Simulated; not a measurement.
CuCl in Pm-3m

```cif
data_ClCu
_chemical_formula_sum 'Cu1 Cl1'
_space_group_name_H-M_alt 'Pm-3m'
_space_group_IT_number 221
_space_group_name_Hall '-P 4 2 3'
_cell_length_a 3.11604
_cell_length_b 3.11604
_cell_length_c 3.11604
_cell_angle_alpha 90.000
_cell_angle_beta 90.000
_cell_angle_gamma 90.000
loop_
_atom_site_label
_atom_site_type_symbol
_atom_site_symmetry_multiplicity
_atom_site_Wyckoff_symbol
_atom_site_fract_x
_atom_site_fract_y
_atom_site_fract_z
_atom_site_occupancy
Cu1 Cu 1 a 0.00000 0.00000 0.00000 1
Cl1 Cl 1 b 0.50000 0.50000 0.50000 1
```

Task: Describe the stacking of atomic layers parallel to (111) and the surface mesh of an ideal cut.

Result: Surface mesh 4.407 Å × 4.407 Å, angle 120.0°, area 16.82 Å². The stacking repeats (up to a lateral shift) every 1.799 Å. Layers (atoms within 0.1 Å grouped), per mesh:

```tsv
layer	height (Å)	atoms	gap to next (Å)
1	0.00	Cl	0.90
2	0.90	Cu	0.90
```

Cell and atoms are relaxed ones (PBEsol, not spin-polarised, no dispersion term). These elements were put into this structure type; it need not be a real phase. (spglib and pymatgen; tolerance 0.01 Å.)
